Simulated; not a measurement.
With plane-wave PAW r²SCAN, CuI in the nearly zinc blende structure (Pc) relaxes to a = 4.259 Å, b = 8.518 Å, c = 7.376 Å, β = 125.3°. Cu on 2a has 4 nearest neighbours from 2.60 Å (tetrahedral); Cu on 2a has 4 nearest neighbours from 2.61 Å (tetrahedral); I on 2a has 4 nearest neighbours from 2.60 Å (tetrahedral); I on 2a has 4 nearest neighbours from 2.61 Å (tetrahedral). Its formation energy from the elements is -19 kJ/mol-atom, with no fitted shifts.

The Kohn–Sham gap is 1.67 eV (direct). The valence maximum lies at Γ and the conduction minimum at Γ. The electron mass is 0.18 mₑ (isotropic).

An equation-of-state fit gives a bulk modulus of 43.8 GPa. Bader charges are Cu +0.38, I -0.38 to -0.37 e.

The cell lies within 0.08 Å of space group F-43m (zinc blende), so the lower symmetry may be a remainder of the relaxation. Symmetry was held in the r²SCAN relaxation. No spin polarisation was allowed. The references are the lowest solids computed at this level, not always the standard phases. Scalar-relativistic: spin–orbit coupling is off unless named, which matters more the heavier the elements.

Potentials: the later of the program's two PAW sets.
